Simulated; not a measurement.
VN4Si2:
```xyz
7
Lattice="2.8842 0.0000 0.0000 -1.4421 2.4978 0.0000 0.0000 0.0000 40.0000" Properties=species:S:1:pos:R:3 pbc="T T F"
N      0.0000     1.6652    16.5587
Si     1.4421     0.8326    17.0836
N      1.4421     0.8326    18.8346
V      0.0000     0.0000    20.0000
N      1.4421     0.8326    21.1654
Si     1.4421     0.8326    22.9164
N      0.0000     1.6652    23.4413
```
The run is spin-polarised; directions of the spins, atom by atom: 0 0 0 ↑ 0 0 0.
The layer is periodic in x and y and isolated along z.

Relaxed with PBE.

**Question.** All from PBE (plane waves, PAW), unless another level is named. Give the electronic character.

**Answer.** metallic.

**Question.** Predict the work function.

**Answer.** 5.47 eV.

Space group P-6m2 (MA2Z4 (prismatic core, outer Z over the empty site)-type). The layer was typed in or built on a layer type; whether it exists free-standing was not checked. The cell was relaxed with PBE under the symmetry of its start; whether a distortion lowers the energy is not shown. The final state is ferromagnetic, chosen from 2 collinear starts compared on coarse meshes (ties went to the first, and starts can fall back to one state), not a proven ground state. No Hubbard U is applied.

Potentials: the later of the program's two PAW sets.
